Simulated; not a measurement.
Here is the system:

CoLi$_{3}$Nb$_{3}$O$_{12}$Ti:
```
CoLi3Nb3O12Ti
1.0
    5.14102     0.00000     0.00000
    2.53566     2.12258    -8.51795
    2.55236     4.91215     0.00000
Co Li Nb O Ti
1 3 3 12 1
Cartesian
  7.70062   5.59086  -3.39607
  5.09257   4.10267  -7.54184
  5.12517   3.75350  -1.23504
  2.51720   2.38192  -5.41830
  2.56576   1.75810  -2.11291
  7.62323   5.26666  -6.35894
 10.20851   7.01801  -8.46662
  4.22099   2.52287  -2.59510
  9.30545   6.04189  -6.86805
  6.66474   2.15344  -3.66438
  6.66552   5.70482  -7.92739
  3.47247   0.75861  -0.46743
  3.49576   4.33718  -4.68544
  1.90441   3.06507  -0.95532
  4.46226   1.70797  -5.19456
  5.82851   4.85372  -3.11368
  3.18181   3.43772  -7.33733
  0.96394   0.39284  -1.56646
  6.12653   3.95215  -5.78207
  5.14561   3.57043  -4.27458
```
The run is spin-polarised, in the one order tried: ferromagnetic.

This is the PBE-relaxed structure.

### Question
All from PBE in a plane-wave PAW code, unless another level is named. Estimate the Bader charges.

### Answer
Co +1.30, Li +0.90, Nb +2.73 to +2.74, O -1.22 to -1.18, Ti +2.23 e.

Space group P1. The start of the workflow was typed in or built on a structure type; neither database checked (COD, Materials Project) lists it. Its standing as an ambient phase is unchecked. The cell was relaxed with PBE under the symmetry of its start; its stability against distortions is not shown here. Spin order of the final state: ferromagnetic, the only order run, not a proven ground state. No Hubbard U is applied.

Potentials: the later of the program's two PAW sets.
